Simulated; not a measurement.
NaTl-type CmPb

Level of theory: DFT, PBEsol, scalar-relativistic, collinear spin; plane waves to 420 eV with PAW datasets, 8×8×8 k-mesh, Gaussian smearing of 0.05 eV. The datasets are the program's generated set soft_2.

```cif
data_structure
_symmetry_space_group_name_H-M 'Fd-3m:1'
_symmetry_Int_Tables_number 227
_cell_length_a 7.7301
_cell_length_b 7.7301
_cell_length_c 7.7301
_cell_angle_alpha 90.000
_cell_angle_beta 90.000
_cell_angle_gamma 90.000
_cell_volume 461.92
loop_
_atom_site_label
_atom_site_type_symbol
_atom_site_symmetry_multiplicity
_atom_site_Wyckoff_symbol
_atom_site_fract_x
_atom_site_fract_y
_atom_site_fract_z
_atom_site_occupancy
Cm1 Cm 8 a 0.25000 0.25000 0.25000 1
Pb1 Pb 8 b 0.00000 0.00000 0.50000 1
```

The structure was built from a prototype; whether the compound forms in it isn't claimed.

Magnetic state: ferromagnetic, site spin moments Cm 7.04 μB.

Problem. Which orbitals carry the states at the Fermi level, and how many states are there?

Solution. Within 0.1 eV of it: Cm 6d 46 %, Cm 5f 27 %, Pb 6p 19 % (shares among the projected shells; no valence p shell of Cm is among them). The density of states at the Fermi level is about 6.9 states/eV per cell, averaged over 0.3 eV.

Density of states (tetrahedra, averaged over 0.5 eV; states/eV per cell of 4 atoms; energy in eV from the Fermi level):

```
E (eV)   DOS
 -6.60   0.3
 -6.10   0.1
 -5.60   0.0
 -5.10   0.0
 -4.60   0.0
 -4.10   1.2
 -3.60   5.6
 -3.10  24.6
 -2.60   3.5
 -2.10   1.9
 -1.60   2.0
 -1.10   2.0
 -0.60   3.2
 -0.10   5.8
  0.40  17.6
  0.90  13.1
  1.40   3.9
  1.90   3.3
  2.40   3.5
  2.90   3.6
  3.40   3.5
  3.90   2.8
```

Without a U the 5f levels of Cm lie too near the Fermi level, so their share of the states there, and what hangs on it, is overstated. For elements this heavy, spin–orbit coupling would shift levels and gaps; it isn't included here. The run wasn't fully tested for a lower electronic state. The program found that the saved state from which it went on wasn't the lowest. Site moments are of spin, integrated over atomic spheres. No antiparallel order was tried.

Timing: the run behind this (4 atoms in its input, 2 SCF iterations) took 49 s of wall time on 4 threads (processor not recorded). The program was a development build.
